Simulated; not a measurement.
Input:

Relaxed CaTiO3 (cubic perovskite):

```xyz
10
Lattice="7.6073 0.0000 0.0000 3.8036 3.8036 0.0000 0.0000 0.0000 3.8036" Properties=species:S:1:pos:R:3 pbc="T T T"
Ca     0.0000     0.0000     0.0000
Ca     3.8036     0.0000     0.0000
Ti     1.9018     1.9018     1.9018
Ti     5.7054     1.9018     1.9018
O      7.6073     1.9018     1.9018
O      3.8036     1.9018     1.9018
O      1.9018     1.9018     0.0000
O      5.7054     1.9018     0.0000
O      1.9018     0.0000     1.9018
O      5.7054     0.0000     1.9018
```

A phonon eigenvector at M = (0.5, 0.5, 0.0) is frozen into this cell: atom i moves by Q times the vector below, so Q is the largest atomic displacement, in Å. The cell is held. (q is in reciprocal vectors of the primitive cell; the cell shown is doubled to hold the pattern.)

| atom | x | y | z |
|---|---|---|---|
| O5 | 0.000 | -1.000 | 0.000 |
| O6 | 0.000 | 1.000 | 0.000 |
| O9 | 1.000 | 0.000 | 0.000 |
| O10 | -1.000 | 0.000 | 0.000 |

Atoms not listed stay in place.

Level of theory: LDA (plane waves to 420 eV, PAW, scalar-relativistic). k mesh 9×9×9 (Γ-centred), Fermi-Dirac smearing 0.05 eV. E stands for the smeared free energy. CaTiO3 is run without spin polarisation. CaTiO3 was relaxed with its symmetry unable to fall. This is a high-temperature form of CaTiO3. ΔE is measured from the undisplaced structure.

The scan covers Q from -0.660 to 0.660 Å in 13 points.

Is this a single well or a double well?

A double well: the undisplaced structure is a maximum between two minima.

Which space group does the distorted structure have?

P4/mbm (No. 127), lowered from Pm-3m.

By a smooth curve, how deep is the well, measured from the undisplaced structure?

442 meV/cell, cell held fixed.

What is the energy change at Q = 0.660 Å?

254 meV/cell.

By a smooth curve through the points, how far does the most displaced atom move to reach the deepest minimum?

0.43 Å from zero.

(A displaced cell: forces are minus the slopes of the energy, force constants its curvatures, and phonons follow from these.)
